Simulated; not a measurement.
Values for one crystal, relaxed and computed with DFT-PBE with PAW potentials; other levels are named.

```yaml
volume_per_atom: 20.18 Å³
band_gap: 2.06 eV (direct)
Bulk modulus (Birch–Murnaghan fit): 69.2 GPa
Pressure derivative B′: 4.4
electron_effective_mass: 0.16, 0.18, 0.18 mₑ (principal values)
valence_band_maximum: at Γ
conduction_band_minimum: at Γ
```

Task: Which of these materials gives this?
A) PdS2, Pbca (S on 8c, Pd on 4a)
B) ZnS, R3m (Pearson symbol hR10)
C) ZnGa2Te4, I-4 (Zn on 2a, Ga on 2b, Ga on 2d, Te on 8g)
D) PdS2, Pbca (Pd on 4a, S on 8c)

Result: B, ZnS, R3m (Pearson symbol hR10)

The workflow started from a Materials Project entry (that database holds measured and hypothetical structures alike); the Crystallography Open Database files this formula in space group No. 160, but the cells were not matched. It is not the phase usual at ambient conditions (space group No. 186, 216). The cell was relaxed with PBE under the symmetry of its start; whether a distortion lowers the energy is not shown.

Potentials: the later of the program's two PAW sets.
